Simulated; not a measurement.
# Two-dimensional Y$_{2}$F$_{2}$N, first-principles data

Y2F2N:
```
CELL_PARAMETERS angstrom
      3.40593     0.00000     0.00000
     -1.70296     2.94962     0.00000
      0.00000     0.00000    37.00000
ATOMIC_POSITIONS crystal
  F  0.00000 0.00000 0.42658
  Y  0.66667 0.33333 0.46270
  N  0.00000 0.00000 0.50000
  Y  0.33333 0.66667 0.53730
  F  0.00000 0.00000 0.57342
```
The run is spin-polarised; the two Y atoms carry small parallel moments of about 0.20 μB each.
The layer is periodic in x and y and isolated along z.

Method: PBE (plane waves, PAW). Lattice and atoms are relaxed at this level; other levels are named.

Structure:

```json
{
  "In-plane lattice": "a = 3.406 Å",
  "distance_between_the_outermost_nuclei": "5.43 Å"
}
```

Electronic structure:

```json
{
  "electronic_character": "metallic",
  "work_function": "4.20 eV"
}
```

Magnetism:

```json
{
  "magnetic_order": "ferromagnetic",
  "net_moment": "0.08 μB per atom"
}
```

Space group P-3m1 (M2XT2 MXene (hcp sites)-type). The layer was typed in or built on a layer type; whether it exists free-standing was not checked. The PBE relaxation kept the symmetry of its start; whether a distortion lowers the energy is not shown. Magnetic state: ferromagnetic, the only order run, not a proven ground state. No Hubbard U is applied.

Potentials: the later of the program's two PAW sets.
